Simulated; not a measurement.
An input:

Input:
```yaml
crystal:
  lattice:
    - [5.6319690064, 0.0, 0.0]
    - [0.0, 5.6319690064, 0.0]
    - [0.0, 0.0, 5.6319690064]
  atoms:
    - { symbol: Ru, position: [0.0, 0.5, 0.5] }
    - { symbol: Ru, position: [0.5, 0.5, 0.0] }
    - { symbol: Ru, position: [0.5, 0.0, 0.5] }
    - { symbol: Ru, position: [0.0, 0.0, 0.0] }
    - { symbol: S, position: [0.3879157396, 0.1120842604, 0.8879157396] }
    - { symbol: S, position: [0.6120842604, 0.8879157396, 0.1120842604] }
    - { symbol: S, position: [0.1120842604, 0.8879157396, 0.3879157396] }
    - { symbol: S, position: [0.8879157396, 0.1120842604, 0.6120842604] }
    - { symbol: S, position: [0.8879157396, 0.3879157396, 0.1120842604] }
    - { symbol: S, position: [0.1120842604, 0.6120842604, 0.8879157396] }
    - { symbol: S, position: [0.6120842604, 0.6120842604, 0.6120842604] }
    - { symbol: S, position: [0.3879157396, 0.3879157396, 0.3879157396] }
kpoints:
  mp_grid: { grid: [5, 5, 5] }
  band_path:
    path:
      - [[0.0, 0.0, 0.0], [0.0, 0.5, 0.0], [0.5, 0.5, 0.0], [0.0, 0.0, 0.0], [0.5, 0.5, 0.5], [0.0, 0.5, 0.0]]  # Γ-X-M-Γ-R-X
      - [[0.5, 0.5, 0.5], [0.5, 0.5, 0.0], [0.5, 0.0, 0.0]]  # R-M-X_1
      - [VBM, CBM]
    npoints: 16
hamiltonian:
  xc: r2scan
  pseudopotentials: { kind: paw }
scf:
  n_extra_bands: 24
  convergence: { dr2_threshold: 0.0000000001 }
  occupations: { method: fixed }
checkpoint: { write: static.run }
output:
  forces: true
  stress: true
  eigenvalues: true
  cutoff_correction: 700 eV
  dos:
    e_range: [-15.0, 12.0]
    de: 0.05
    nscf_kmesh: { grid: [8, 8, 8] }
    projected: { site_lists: { cell: [Ru, S] } }
```

Question: How many symmetry operations and irreducible k-points will the run report?

Answer: 24 operations, 11 of 125 k-points.

Question: With a cutoff of 500 eV, how many plane waves at Γ?

Answer: 4553.

It took roughly 6 core-minutes on shared server cores.

Space group Pa-3. The cell was relaxed with r²SCAN under the symmetry of its start. No spin polarisation was allowed.

Potentials: the later of the program's two PAW sets.

The program is a plane-wave DFT code.
